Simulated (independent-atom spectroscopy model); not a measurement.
X-ray reflectivity of GaAs / Al₂O₃

Calculated: specular X-ray reflectivity by Parratt recursion with Névot-Croce roughness and Henke factors; no beam divergence or background; θ is the grazing angle of incidence, not 2θ. Photon energy 6930.3 eV; layers from the top.

| layer | density (g/cm³) | thickness (nm) | roughness of its top (nm) |
| --- | --- | --- | --- |
| GaAs | 4.96 | 11.7 | 0.36 |
| Al₂O₃ | 3.95 | substrate | 0.1 |

| θ (°) | log₁₀ R |
| --- | --- |
| 0.1 | -0.01 |
| 0.15 | -0.02 |
| 0.2 | -0.02 |
| 0.25 | -0.03 |
| 0.3 | -0.06 |
| 0.35 | -0.41 |
| 0.4 | -0.85 |
| 0.45 | -1.23 |
| 0.5 | -1.59 |
| 0.55 | -1.89 |
| 0.6 | -2.08 |
| 0.65 | -2.19 |
| 0.7 | -2.28 |
| 0.75 | -2.40 |
| 0.8 | -2.54 |
| 0.85 | -2.72 |
| 0.9 | -2.89 |
| 0.95 | -3.04 |
| 1 | -3.13 |
| 1.05 | -3.17 |
| 1.1 | -3.20 |
| 1.15 | -3.26 |
| 1.2 | -3.36 |
| 1.25 | -3.48 |
| 1.3 | -3.63 |
| 1.35 | -3.76 |
| 1.4 | -3.84 |
| 1.45 | -3.87 |
| 1.5 | -3.87 |
| 1.55 | -3.90 |
| 1.6 | -3.95 |
| 1.65 | -4.05 |
| 1.7 | -4.18 |
| 1.75 | -4.31 |
| 1.8 | -4.41 |
| 1.85 | -4.45 |
| 1.9 | -4.45 |
| 1.95 | -4.44 |
| 2 | -4.46 |
| 2.05 | -4.53 |

The reflectivity stays below one half from 0.35° on. Away from its ends the grid shows no minima deeper than 0.02 in log₁₀ R, and log₁₀ R is -4.5 at 2.05°.
